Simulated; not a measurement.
Theory: DFT PBE, scalar-relativistic, plane waves, PAW. Settings: cutoff 420 eV, Γ-centred meshes spaced at most about 0.3 Å⁻¹, and about 0.25 Å⁻¹ or finer for metals (2π included), Gaussian smearing. No spin polarisation.

These are static total energies at zero pressure.

Two forms of WI₂O₂ were relaxed alike.

A. Space group Pm (No. 6), monoclinic, a = 3.832 Å, b = 3.387 Å, c = 9.749 Å, β = 91.1°. W has 4 O at 1.90–1.92 Å and 2 I at 2.83 Å; around I on its first site lie 2 I at 3.39 Å and 2 I at 3.83 Å; I on its second site is surrounded by 2 W at 2.83 Å, 1 O at 3.13 Å, 2 I at 3.39 Å and 4 O at 3.40 Å; O on its first site has 2 W at 1.90 Å, 4 O at 2.71 Å and 1 I at 3.13 Å; O on its second site has 2 W at 1.92 Å, 4 O at 2.71 Å, 2 O at 3.39 Å and 4 I at 3.40 Å.

B. Space group I4/mmm (No. 139), tetragonal, a = 3.820 Å, c = 18.380 Å. Around W lie 4 O at 1.91 Å and 2 I at 2.72 Å; around I lies 1 W at 2.72 Å; around O lie 2 W at 1.91 Å.

**Question.** Which form is favoured at zero pressure, and by what margin per atom?

**Answer.** B is lower, by 208 meV/atom. A has space group Pm (No. 6), 25.3 Å³/atom and no gap on its mesh; B has space group I4/mmm (No. 139), 26.8 Å³/atom and no gap. Origin: A, invented; B, reached from a cell as deposited in COD, among other starts.

No dispersion correction is applied, so the spacing and binding between layers, chains or molecules are poorly described (Pm, I4/mmm), and this can change margins and order among such cells. Spin–orbit coupling, which can matter for I and W, is left out. The zero gap of Pm, I4/mmm may come from the functional, which often closes small gaps. Cells relaxed within their symmetry can be saddle points.
